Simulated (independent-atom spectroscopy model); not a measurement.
Simulated survey. Each area is atoms × Dirac-Hartree-Slater cross section × dipole angular factor (unpolarised light) × TPP-2M mean free path, with flat transmission and tabulated elemental binding energies, so there are no chemical shifts. The TPP-2M gap parameter is set to 0, which shortens the paths if the solid is an insulator. Listed are full shells bound by more than 14 eV, with kinetic energy above 150 eV and area above 1 % of the strongest (a doublet is listed only if both partners pass the cuts on binding and kinetic energy, and then whole if its stronger partner passes 1 %); Auger lines and the 2s levels of N, O and F are left out, and shallow levels are bands in real solids. Conditions: photon energy 1486.7 eV, 90° between source and analyser; density 10.292 g/cm³.

Q: Which composition gives this spectrum?

```
binding energy (eV)  relative intensity
               16.8                 2.4
               19.3                 1.2
               34.3                 1.3
               47.3                17.8
               50.5                 9.1
               81.4                 8.9
              102.5                17.9
              105.3                12.4
              196.0                13.7
              205.8                 6.6
              274.7                 5.6
              307.2               100.0
              311.9                69.1
              496.5                83.7
              521.3                41.2
              628.1                30.6
              836.0                70.6
              853.0                47.7
             1128.0                22.2
             1209.0                 8.5
```

In this model the signal per atom, relative to the largest, is 1.00 for the peak at 836.0, 0.472 for the peak at 307.2.

A. La₇Rh₃
B. LaRh₃
C. LaRh
D. La₄Rh₃

A: B. Assignments: 16.8 La 5p3/2, 19.3 La 5p1/2, 34.3 La 5s, 47.3 Rh 4p3/2, 50.5 Rh 4p1/2, 81.4 Rh 4s, 102.5 La 4d5/2, 105.3 La 4d3/2, 196.0 La 4p3/2, 205.8 La 4p1/2, 274.7 La 4s, 307.2 Rh 3d5/2, 311.9 Rh 3d3/2, 496.5 Rh 3p3/2, 521.3 Rh 3p1/2, 628.1 Rh 3s, 836.0 La 3d5/2, 853.0 La 3d3/2, 1128.0 La 3p3/2, 1209.0 La 3p1/2. Intensity over signal per atom gives La 70.6/1.00 ≈ 71, Rh 100.0/0.472 ≈ 210, in the ratio 1 : 3.
